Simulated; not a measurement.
Input file for the program:

Input:
```yaml
crystal:
  lattice:
    - [-1.51, 1.51, 1.51]
    - [1.51, -1.51, 1.51]
    - [1.51, 1.51, -1.51]
  atoms:
    - { symbol: V, position: [0.0, 0.0, 0.0], spin: 2.0 }
kpoints:
  mp_grid: { grid: [15, 15, 15] }
basis: { xc_grid: 2 }
hamiltonian:
  xc: pbesol
  pseudopotentials: { paw: { folder: ./paw }, kind: paw }
magnetization: { spin_polarized: true }
scf:
  occupations: { method: gaussian, width: 0.1 }
relax:
  f_tol: 0.02
  max_steps: 150
  cell: {}
output: { eigenvalues: true, populations: true }
```

Output (shortened):

```
Pseudopotential: V, paw, valence charge 13
Functional definition: PBEsol
Crystal: 1 atoms, lattice volume = 13.772 Å³
Basis set: ecut = 420 eV, 249 PW (Γ), exchange–correlation on 36×36×36 points (8 copies of the dense FFT grid, shifted against one another)
Bands: 12, of which v1, the nominal top of the filled ones, is band 7 counted from 1 (6 counted from 0)
Symmetry: 48 space group operations
Space group: Im-3m (ITA 229), of the structure as read, at distance tolerance 2.4e-5 Å
k-points: 120 of 3375
Starting moments: Σ|m| = 2 μB on 1 of 1 site
Mixer restart at iter 1: flushing history
Mixer restart at iter 3: flushing history
WARN: the starting moments were not kept: the SCF closed with an absolute magnetisation of 1.1e-6 μB, where they sum to 2 μB in size (1 site) …
SCF 1 converged in 12 iterations: F = -2885.270358 eV  dr2 = 2.54e-12
relax step   1: F+E_penalty+E_count = -2885.27035826 eV  Δ(F+E_penalty+E_count) = +0.000e0 eV  max|allowed force component| = 0.000e0 eV/Å  Δτ_max = 0.0000 Å  P = -10.974 GPa  Ω = 13.772 Å³  (12 SCF iters, dr2 threshold 1.00e-7 eV, accepted)
Crystal: 1 atoms, lattice volume = 12.814 Å³
Starting moments: Σ|m| = 2 μB on 1 of 1 site; this step starts from the density that it was given
Mixer restart at iter 4: flushing history
the starting moments were not kept: the SCF closed with an absolute magnetisation of 1.5e-6 μB, where they sum to 2 μB in size (1 site) …
SCF 2 converged in 10 iterations: F = -2885.300473 eV  dr2 = 1.09e-10
relax step   2: F+E_penalty+E_count = -2885.30047306 eV  Δ(F+E_penalty+E_count) = -3.011e-2 eV  max|allowed force component| = 0.000e0 eV/Å  Δτ_max = 0.0000 Å  P = +2.015 GPa  Ω = 12.814 Å³  energy of the carried Pulay correction = +9.223e-4 eV  (10 SCF …
Crystal: 1 atoms, lattice volume = 12.954 Å³
the starting moments were not kept: the SCF closed with an absolute magnetisation of 5.4e-6 μB, where they sum to 2 μB in size (1 site) …
SCF 3 converged in 8 iterations: F = -2885.301120 eV  dr2 = 3.83e-13
relax step   3: F+E_penalty+E_count = -2885.30111995 eV  Δ(F+E_penalty+E_count) = -6.469e-4 eV  max|allowed force component| = 0.000e0 eV/Å  Δτ_max = 0.0000 Å  P = -0.194 GPa  Ω = 12.954 Å³  energy of the carried Pulay correction = +7.836e-4 eV  (8 SCF iters, …
Crystal: 1 atoms, lattice volume = 12.941 Å³
the starting moments were not kept: the SCF closed with an absolute magnetisation of 4.8e-6 μB, where they sum to 2 μB in size (1 site) …
SCF 4 converged in 6 iterations: F = -2885.301140 eV  dr2 = 1.04e-8
relax step   4: F+E_penalty+E_count = -2885.30113981 eV  Δ(F+E_penalty+E_count) = -1.986e-5 eV  max|allowed force component| = 0.000e0 eV/Å  Δτ_max = 0.0000 Å  P = -0.003 GPa  Ω = 12.941 Å³  energy of the carried Pulay correction = +7.958e-4 eV  (6 SCF iters, …
Crystal: 1 atoms, lattice volume = 12.941 Å³
the starting moments were not kept: the SCF closed with an absolute magnetisation of 6.0e-9 μB, where they sum to 2 μB in size (1 site) …
SCF 5 converged in 8 iterations: F = -2885.300367 eV  dr2 = 1.85e-13
relax step   5: F+E_penalty+E_count = -2885.30036746 eV  Δ(F+E_penalty+E_count) = +7.724e-4 eV  max|allowed force component| = 0.000e0 eV/Å  Δτ_max = 0.0000 Å  P = -0.012 GPa  Ω = 12.941 Å³  stress off target by 1.21e-2 GPa  SCF on the basis re-selected at …
the relaxation's final electronic state is not compared with the one that a single-point calculation of its input finds at the relaxed geometry …
SCF converged after 8 iterations
Magnetization:  0.0000 μB (6.5000 up, 6.5000 down)
Absolute magnetization: 0.0000 μB (∫|ρ↑−ρ↓|, with the PAW one-centre terms)
Spin contamination: 0.0000 ħ² per cell (⟨S²⟩ above its minimum at these occupations)
Per-site moments (μB) at R_I (Å): [(-4.660696709741106e-9, 1.056712941328223)]
Free energy (F): -2885.300367 eV
Harris-Foulkes:  -2885.300367 eV  (|F-HF|=4.55e-13)
Internal energy: -2885.294254 eV  (E = F + TS)
E sigma→0 (E₀):  -2885.297311 eV
Entropy (-TS):   -0.006114 eV (-6.114 meV/atom)
Fermi energy:    17.205270 eV
--- Per-component energies (eV) ---
  E_band       = -134.159221
  E_kinetic    = 296.535599
  E_local      = -952.809987  (includes V_loc(G=0)·N_el)
  E_nonlocal   = 83.390505
  E_hartree    = 398.145545
  E_xc         = -114.721727
  E_vxc        = -145.775879  (∫ρ·V_xc dr)
  E_paw        = -1099.005078  (= ΣΔE_a)
  E_vpaw       = -211.791689  (= ΣTr[D̂ρ^β])
  E_aug_tail   = 0.001157  (compensation charges beyond the density's cutoff)
  E_ewald      = -1496.979947
  E_core_change = 0.149679  (= ΣΔE_core)
  E_smearing   = -0.006114  (= −TS)
  E_closure    =  0.000000  (closes the sum)
  Σ components = -2885.300367   (vs F -2885.300367, Δ=0.00e0)
--- Forces (eV/Å), atoms counted from 1 ---
  atom   1  V      0.00000000     0.00000000     0.00000000
  max |Σ_I F_I| component: 0.0 eV/Å
--- Stress (GPa, compression-positive) ---
       -0.012094       0.000000       0.000000
        0.000000      -0.012094       0.000000
        0.000000       0.000000      -0.012094
  P = ⅓ Tr σ = -0.0121 GPa (-0.121 kbar)
--- Band table (eV; the first three rows and the last of 240) ---
  k-point 0 ↑: bands = ["-46.2043", "-19.5337", "-19.5337", "-19.5337", "10.5117", "17.6230", "17.6230", "17.6230", "19.7370", "19.7370", "38.0586", "38.0586"]
  k-point 1 ↑: bands = ["-46.1943", "-19.5808", "-19.5479", "-19.5341", "10.6981", "17.5414", "17.6053", "17.7595", "19.6431", "19.7426", "37.7509", "38.0320"]
  k-point 2 ↑: bands = ["-46.1658", "-19.7127", "-19.5879", "-19.5351", "11.2331", "17.3174", "17.5169", "18.1568", "19.4539", "19.7635", "36.8190", "37.7668"]
  k-point 119 ↓: bands = ["-45.8109", "-20.2384", "-20.2293", "-20.2293", "14.0503", "14.0565", "21.0060", "21.0060", "21.1141", "27.3668", "28.0061", "28.0061"]
--- Relaxed structure (4 steps of the walk, 4 accepted, 1 SCFs on fresh bases) ---
  F+E_penalty+E_count = -2885.30036746 eV   max|allowed force component| = 0.000e0 eV/Å   (the final SCF, on the basis selected at the relaxed cell)
  cell:  # Å, volume = 12.9413 Å³
    - [-1.479014548198814, 1.479014548198814, 1.479014548198814]
    - [1.479014548198814, -1.479014548198814, 1.479014548198814]
    - [1.479014548198814, 1.479014548198814, -1.479014548198814]
  atoms:
    - { symbol: V, position: [0.0, 0.0, 0.0] }
--- Löwdin populations: 1 site ---
  site symbol       q [e]    m [muB]
     0      V     12.8615     0.0000
  spilling = 0.010658 (of n_electrons = 13.000000)
```

Cost: roughly 21 core-seconds on shared cores.

The PBEsol relaxation kept the symmetry of its start. The workflow began spin-polarised and lost its moments.

Potentials: the earlier of the program's two PAW sets. The files were generated under PBE; for other functionals the program regenerates the frozen cores, and for LDA and PBEsol the local potential too.

The program is a plane-wave DFT code.
